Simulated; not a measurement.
SnTe (rock salt)

```xyz
2
Lattice="0.0000 3.1851 3.1851 3.1851 0.0000 3.1851 3.1851 3.1851 0.0000" Properties=species:S:1:pos:R:3 pbc="T T T"
Te     0.0000     0.0000     0.0000
Sn     3.1851     3.1851     3.1851
```

In this cell atom 2 (Sn, nearest neighbour Te at 3.185 Å; its periodic images, 4.5 Å or more away, move with it) is moved by s along Cartesian [111], unit vector (0.577, 0.577, 0.577); all other atoms and the cell stay fixed.

These are r2SCAN (plane waves to 500 eV, PAW, scalar-relativistic) values and carry that method's errors. k mesh 7×7×7 (Γ-centred), Fermi-Dirac smearing 0.05 eV. E stands for the smeared free energy. Stress and pressure are positive under compression. F∥ is the force on the atom along that direction. SnTe was relaxed with its symmetry unable to fall. Spin-orbit coupling is left out, though Te is heavy. ΔE is measured from the undisplaced structure.

```csv
s (Å),ΔE (meV/cell),P (GPa),F∥ (eV/Å)
-0.960,888.3,9.78,2.399
-0.768,470.8,6.64,1.892
-0.576,177.0,3.88,1.149
-0.384,28.6,1.75,0.424
-0.192,-5.4,0.42,0.000
0.000,0.0,-0.01,0.000
0.192,-5.4,0.42,0.000
0.384,28.6,1.75,-0.424
0.576,177.0,3.88,-1.149
0.768,470.8,6.64,-1.892
0.960,888.3,9.78,-2.399
```

What the scan shows:

The energy at s = 0.960 Å is 888.3 meV/cell and the force along the line at s = -0.960 Å is 2.40 eV/Å. Symmetry of the curve: even: the same for both signs.

(A displaced cell: forces are minus the slopes of the energy, force constants its curvatures, and phonons follow from these.)
